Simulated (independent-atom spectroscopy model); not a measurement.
Simulated ion backscattering from a thin film (Rutherford cross sections with L'Ecuyer screening, mean atomic weights, no energy loss or resonances); ideal resolution, and atoms about as light as the ion give no peak. Conditions: 2 MeV ⁴He ions, scattering angle 150°.

Question: Which composition gives this spectrum?

```tsv
energy (keV)	relative intensity
770	16.4
900	21.5
1491	100.0
```

In this model the signal per atom, relative to the largest, is 0.110 for the peak at 770, 0.143 for the peak at 900, 1.00 for the peak at 1491.

A. V₂OF₇
B. V₂O₃F₃
C. V₄O₃F₉
D. V₄O₇F₅

Answer: B. Assignments: 770 O, 900 F, 1491 V. Intensity over signal per atom gives O 16.4/0.110 ≈ 150, F 21.5/0.143 ≈ 150, V 100.0/1.00 ≈ 100, in the ratio 3 : 3 : 2.
